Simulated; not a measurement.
The relaxed structure here is a generated cell of InSb: the first start was made by placing the elements on the sites of a structure type, and the end was not matched to a known phase here, so it may be hypothetical. Known forms of InSb include space group No. 216.

A relaxed structure of InSb. All values below come from PBE (plane waves to 420 eV, PAW, scalar-relativistic).

```cif
data_In4Sb4
_chemical_formula_sum 'In4 Sb4'
_space_group_name_H-M_alt 'P 1'
_space_group_IT_number 1
_cell_length_a 4.26158
_cell_length_b 4.26158
_cell_length_c 14.85828
_cell_angle_alpha 90.000
_cell_angle_beta 90.000
_cell_angle_gamma 120.000
loop_
_space_group_symop_operation_xyz
  'x, y, z'
loop_
_atom_site_label
_atom_site_type_symbol
_atom_site_fract_x
_atom_site_fract_y
_atom_site_fract_z
_atom_site_occupancy
In1 In 0.33333 0.66667 0.12423 1
In2 In 0.66667 0.33333 0.62423 1
In3 In 0.66667 0.33333 0.87577 1
In4 In 0.33333 0.66667 0.37577 1
Sb1 Sb 0.00000 0.00000 0.00000 1
Sb2 Sb 0.00000 0.00000 0.50000 1
Sb3 Sb 0.33333 0.66667 0.75000 1
Sb4 Sb 0.66667 0.33333 0.25000 1
```

Q: Determine the symmetry and give the standard cell with its independent sites.

A: Space group P6₃/mmc (No. 194); a = 4.262 Å, b = 4.262 Å, c = 14.858 Å, α = 90.00°, β = 90.00°, γ = 120.00°

```json
[
 {"atom": "In", "site": "4f", "symmetry": "3m.", "x": "0.3333", "y": "0.6667", "z": "0.1242"},
 {"atom": "Sb", "site": "2a", "symmetry": "-3m.", "x": "0.0000", "y": "0.0000", "z": "0.0000"},
 {"atom": "Sb", "site": "2d", "symmetry": "-6m2", "x": "0.6667", "y": "0.3333", "z": "0.2500"}
]
```

This is the AFLOW prototype AB_hP8_194_ad_f (B_i, as in TiAs).

Q: Give the shortest distances between elements (the closest pairs, up to four, under 3.6 Å).

A: In–Sb 3.08 Å.

The volume per atom is 29.21 Å³. The band gap comes out as no gap (metallic). The density of states at the Fermi level is about 0.57 states/eV/atom (0.05 eV Fermi–Dirac broadening, 13×13×4 k-mesh).

No spin polarisation in the result.

The run could not lose the symmetry of its start: the end is stationary, and may be a saddle point rather than a minimum.
